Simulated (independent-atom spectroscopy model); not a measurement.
# Angle-resolved photoemission from 0.38 nm Pt on Al₂O₃

Simulated: angle-resolved photoelectron peak ratio of a uniform film on a substrate, with effective attenuation lengths from TPP-2M inelastic mean free paths (nominal band gaps) corrected for elastic scattering by the single-scattering albedo, Dirac-Hartree-Slater cross sections, magic-angle geometry in the dipole approximation. Angles are from the surface normal. Film Pt (19.1 g/cm³) on Al₂O₃ (3.95 g/cm³), photon energy 1486.7 eV, peaks Pt 4d5/2 (film) and O 1s (substrate).

Attenuation lengths: 1.08 nm for the film peak in the film, 0.924 nm for the substrate peak in the film and 2.06 nm in the substrate.

The ratio is R = R∞·[1 − exp(−d/(L_f cos θ))]/exp(−d/(L_s cos θ)), with L_f and L_s the first two lengths and R∞ = 1.719 the ratio of the bulk signals, which holds the third.

| emission angle (°) | film/substrate ratio |
| --- | --- |
| 0 | 0.771 |
| 10 | 0.786 |
| 20 | 0.833 |
| 30 | 0.925 |
| 40 | 1.08 |
| 45 | 1.21 |
| 50 | 1.38 |
| 55 | 1.62 |
